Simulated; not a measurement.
In plane-wave PAW PBE+D3(BJ), BN in the hexagonal phase (P6_3/mmc; B on 4f, N on 4f) relaxes to a = 2.506 Å, c = 13.766 Å. B has 3 nearest neighbours from 1.45 Å (trigonal planar); N has 3 nearest neighbours from 1.45 Å (trigonal planar). Against the elements it lies at -1.24 eV/atom, with no fitted shifts.

The Kohn–Sham gap is 3.86 eV (indirect). The valence maximum lies on the K–Γ line, 5 % of the way from K and the conduction minimum at M (3 equivalent valleys). HSE06 on the same cell gives 5.11 eV. Electrons at the band edge weigh 0.25, 0.89, 3.1 mₑ (principal values). The hole mass is 0.62, 3.1, 5.3 mₑ (principal values).

The bulk modulus is 25.7 GPa. Perturbation theory gives ε∞ = 4.65 (xx = yy), 2.49 (zz). Born charges are B +2.03, N -2.03 e. The phonon dispersion is unstable, down to 31i cm⁻¹. Without the LO–TO term the highest mode at Γ lies at 1355 cm⁻¹. Bader charges are B +2.22, N -2.22 e.

A made-up cell: these elements were put on the sites of a structure type. Its sites differ from those of the usual phase in this space group: another stacking or structure type. The PBE+D3(BJ) relaxation kept the symmetry of its start; phonons show weakly imaginary modes. The volume moved by 57 % from the start of the relaxation. The references are the lowest solids computed at this level, not always the standard phases (solids in place of the gases).

Potentials: the later of the program's two PAW sets.
